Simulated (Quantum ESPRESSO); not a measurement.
Kohn-Sham bands of CsSbF6 (R-3)

```yaml
crystal:
  lattice:
    - [3.91352, 2.25947, 2.67964]
    - [-3.91352, 2.25947, 2.67964]
    - [0.00000, -4.51894, 2.67964]
  atoms:
    - { symbol: Cs, position: [0.50000, 0.50000, 0.50000] }
    - { symbol: Sb, position: [0.00000, 0.00000, 0.00000] }
    - { symbol: F, position: [0.69557, 0.07819, 0.81084] }
    - { symbol: F, position: [0.30443, 0.92181, 0.18916] }
    - { symbol: F, position: [0.81084, 0.69557, 0.07819] }
    - { symbol: F, position: [0.18916, 0.30443, 0.92181] }
    - { symbol: F, position: [0.07819, 0.81084, 0.69557] }
    - { symbol: F, position: [0.92181, 0.18916, 0.30443] }
```

Structure: Materials Project mp-9636, symmetrised, not relaxed again. COD (Crystallography Open Database) has an entry of this formula and space group (matched by these alone). Method: PBEsol plane waves in Quantum ESPRESSO 7.5 (PseudoDojo norm-conserving files, 68 Ry, no spin polarisation, no spin-orbit coupling), Bloch states on a 4×4×4 mesh through Γ, Wannier90 4.0.1. Density: 6×6×6 mesh, cold smearing 0.01 Ry. Spin-orbit coupling is left out although heavy elements are present.

Energies are relative to the valence-band maximum; weights are on the orthonormalised atomic waves of the pseudopotential files, averaged over the group. 66 electrons a cell are treated as valence.

Into which isolated groups do the bands fall, where do they lie and what are they made of?


| bands | from (eV) | to (eV) | filling | weight on atomic waves |
|---|---|---|---|---|
| 1–2 | -27.02 | -27.02 | filled | Sb 4d 93 %, F 2s 6 % |
| 3–5 | -26.49 | -26.48 | filled | Sb 4d 100 % |
| 6 | -20.97 | -20.83 | filled | F 2s 80 %, Sb 5s 14 % |
| 7–9 | -20.06 | -19.94 | filled | F 2s 87 %, Sb 5p 11 % |
| 10–11 | -19.02 | -18.99 | filled | F 2s 94 %, Sb 4d 6 % |
| 12 | -16.21 | -16.20 | filled | Cs 5s 99 % |
| 13 | -6.64 | -6.56 | filled | F 2p 55 %, Sb 5s 30 %, F 2s 13 % |
| 14–19 | -3.97 | -2.51 | filled | F 2p 47 %, Cs 5p 43 %, Sb 5p 6 % |
| 20–33 | -1.77 | 0.00 | filled | F 2p 96 % |
| 34 | 5.40 | 6.35 | empty | Sb 5s 48 %, F 2p 39 %, Cs 6s 5 % |

The Kohn-Sham gap over both meshes and the path is 5.40 eV.
